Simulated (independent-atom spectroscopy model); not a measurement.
# Angle-resolved photoemission from 0.55 nm La₂O₃ on Si

Model calculation of the angle-resolved photoelectron peak ratio of a uniform film on a substrate, with effective attenuation lengths from TPP-2M inelastic mean free paths (nominal band gaps) corrected for elastic scattering by the single-scattering albedo, Dirac-Hartree-Slater cross sections, magic-angle geometry in the dipole approximation. Angles are from the surface normal. Film La₂O₃ (5.78 g/cm³) on Si (2.33 g/cm³), photon energy 1253.6 eV, peaks La 3d5/2 (film) and Si 2s (substrate).

Attenuation lengths: 0.835 nm for the film peak in the film, 1.77 nm for the substrate peak in the film and 2.33 nm in the substrate.

The ratio is R = R∞·[1 − exp(−d/(L_f cos θ))]/exp(−d/(L_s cos θ)), with L_f and L_s the first two lengths and R∞ = 4.665 the ratio of the bulk signals, which holds the third.

| emission angle (°) | film/substrate ratio |
| --- | --- |
| 0 | 3.07 |
| 10 | 3.12 |
| 20 | 3.27 |
| 30 | 3.56 |
| 40 | 4.04 |
| 45 | 4.39 |
| 50 | 4.85 |
| 55 | 5.47 |
